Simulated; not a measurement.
Data sheet: MgIn₂O₄ (DFT)

MgIn$_{2}$O$_{4}$:
```xyz
7
Lattice="-2.3854 2.3854 4.9482 2.3854 -2.3854 4.9482 2.3854 2.3854 -4.9482" Properties=species:S:1:pos:R:3 pbc="T T T"
In     0.0000     0.0000     4.9482
In     2.3854     0.0000     2.4741
Mg     0.0000     0.0000     0.0000
O      3.5049     1.0417     1.0977
O     -1.1195     1.3438     6.0458
O      1.0417     1.2660    -1.0977
O      1.3438     1.1195     3.8505
```

Space group I-4 (No. 82); conventional cell a = b = 4.771 Å, c = 9.896 Å, α = β = γ = 90.00°.

Method: PBEsol in a plane-wave PAW code. Geometry: relaxed at this level of theory. Other levels are named where they apply.

Cell and energy:

```json
{
 "volume_per_atom": "16.09 Å³",
 "density": "4.69 g/cm³",
 "Formation energy from the elements (no fitted shifts)": "-1.65 eV/atom"
}
```

Electronic structure:

```json
{
 "band_gap": "1.40 eV (indirect)",
 "valence_band_maximum": "at X",
 "conduction_band_minimum": "at Γ",
 "smallest_direct_gap_on_the_standard_path": "1.46 eV",
 "electron_effective_mass": "0.29 mₑ (isotropic)",
 "Gap with spin–orbit coupling": "1.40 eV"
}
```

Mechanics:

```json
{
  "Bulk modulus (Birch–Murnaghan fit)": "668 kbar",
  "Pressure derivative B′": "1.4",
  "Elastic constants (relaxed ions, GPa)": "C11 = 64.9, C12 = 68.6, C13 = 63.0, C33 = 108, C44 = 33.3, C66 = 45.0, C16 = -0.5",
  "mechanical_stability": "unstable (C has a negative eigenvalue)",
  "Piezoelectric stress constants (proper, relaxed ions, C/m²)": "e14 = e25 = -0.47, e15 = -0.11, e24 = 0.11, e31 = -0.06, e32 = 0.06, e36 = -0.53"
}
```

Dielectric response:

```json
{
 "Electronic dielectric constant ε∞ (DFPT)": "3.80 (xx = yy), 3.98 (zz)",
 "Born charges (a third of the trace)": "In +2.82 to +2.84, Mg +1.85, O -1.88 e"
}
```

The cell is a constructed one: a structure type filled with these elements; neither database checked (COD, Materials Project) lists it. Whether it is the stable phase at ambient conditions was not checked. The cell was relaxed with PBEsol under the symmetry of its start. Signs of piezoelectric constants follow the polarity of the cell as given. The references are the lowest solids computed at this level, not always the standard phases (solids in place of the gases). Scalar-relativistic: spin–orbit coupling is off unless named, which matters more the heavier the elements.

Potentials: the earlier of the program's two PAW sets. The files were generated under PBE; for other functionals the program regenerates the frozen cores, and for LDA and PBEsol the local potential too.
